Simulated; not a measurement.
Li$_{3}$N in space group P6/mmm (No. 191; Li on 1b, Li on 2c, N on 1a) at seven volumes, plane-wave PAW PBEsol, shape and atoms relaxed at each. One row is withheld.

| V (Å³/atom) | P (GPa) | gap on the k-mesh (eV) |
|---|---|---|
| 9.856 | 6.15 | 1.36 |
| 10.181 | 3.79 | 1.27 |
| 10.506 | 1.76 | 1.18 |
| 10.831 | 0.00 | 1.10 |
| 11.155 | -1.53 | 1.02 |
| 11.480 | -2.86 | 0.94 |
| 11.805 | ? | ? |

### Question
Fit the shown pressures and predict the withheld one.

### Answer
P = (3/2)B₀(x^(7/2) − x^(5/2))[1 + (3/4)(B′ − 4)(x − 1)] with x = (V₀/V)^(2/3). Least squares on the six rows gives V₀ = 10.830 Å³/atom, B₀ = 54.7 GPa, B′ = 3.74. At V = 11.805, x = 0.9442 and P = -4.01 GPa. The run itself gave -4.00 GPa.

### Question
Do the same for the gap.

### Answer
A parabola in y = ln(V/V₀) gives E_g = 1.10 + (-2.7)y + (0)y² eV; at y = 0.0862 that is 0.87 eV. The run gave 0.87 eV.

The cell was relaxed with PBEsol under the symmetry of its start. At this level the phase is dynamically unstable (imaginary phonons).

Potentials: the later of the program's two PAW sets.
